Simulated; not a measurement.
CdTe (rock salt, space group No. 225), PBEsol (plane waves, PAW), all energies at zero smearing, with the estimated change up to a 700 eV cutoff added, with one set of potentials and settings (totals compare only within such a set). Cell of 2 atoms (1 Cd, 1 Te): -15086.260 eV.

```tsv
element	reference phase	E (eV/atom)
Cd	P6_3/mmc, 2 atoms in the cell	-8184.1338
Te	P3_121, 3 atoms in the cell	-6901.6024
```

Formation energy per atom, worked out: (-15086.260 − 1×(-8184.1338) − 1×(-6901.6024))/2 = -0.262 eV/atom (-25 kJ per mol of atoms), at 0 K, without zero-point energy or fitted corrections.

Space group Fm-3m (rock salt). This is a known high-pressure phase of the composition, computed here at zero pressure and temperature. The PBEsol relaxation kept the symmetry of its start; its stability against distortions is not shown here. The references are the lowest solids computed at this level, not always the standard phases. Scalar-relativistic: spin–orbit coupling is off unless named, which matters more the heavier the elements.

Potentials: the earlier of the program's two PAW sets. The files were generated under PBE; for other functionals the program regenerates the frozen cores, and for LDA and PBEsol the local potential too.
